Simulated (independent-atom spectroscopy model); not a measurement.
X-ray reflectivity of Ir / Co / GaN

Simulated: specular X-ray reflectivity by Parratt recursion with Névot-Croce roughness and Henke factors; no beam divergence or background; θ is the grazing angle of incidence, not 2θ. Photon energy 8047.8 eV; layers from the top.

| layer | density (g/cm³) | thickness (nm) | roughness of its top (nm) |
| --- | --- | --- | --- |
| Ir | 20.87 | 4.74 | 0.5 |
| Co | 8.74 | 3.51 | 0.83 |
| GaN | 6.15 | substrate | 0.13 |

```csv
θ (°),log₁₀ R
0.1,-0.02
0.15,-0.02
0.2,-0.03
0.25,-0.04
0.3,-0.06
0.35,-0.10
0.4,-0.14
0.45,-0.20
0.5,-0.28
0.55,-0.39
0.6,-0.54
0.65,-0.71
0.7,-0.92
0.75,-1.14
0.8,-1.37
0.85,-1.59
0.9,-1.81
0.95,-2.03
1,-2.27
1.05,-2.52
1.1,-2.78
1.15,-2.96
1.2,-2.98
1.25,-2.90
1.3,-2.83
1.35,-2.79
1.4,-2.81
1.45,-2.87
1.5,-2.97
1.55,-3.12
1.6,-3.32
1.65,-3.55
1.7,-3.79
1.75,-3.95
1.8,-3.98
1.85,-3.95
1.9,-3.92
1.95,-3.94
2,-4.02
2.05,-4.15
2.1,-4.35
2.15,-4.61
2.2,-4.87
2.25,-4.96
2.3,-4.85
2.35,-4.72
2.4,-4.64
2.45,-4.63
2.5,-4.68
2.55,-4.81
2.6,-5.01
2.65,-5.33
2.7,-5.85
2.75,-6.66
2.8,-6.19
2.85,-5.71
2.9,-5.49
2.95,-5.39
3,-5.39
3.05,-5.46
```

The reflectivity stays below one half from 0.55° on. Away from its ends the grid shows 4 minima deeper than 0.02 in log₁₀ R, and log₁₀ R is -5.5 at 3.05°.
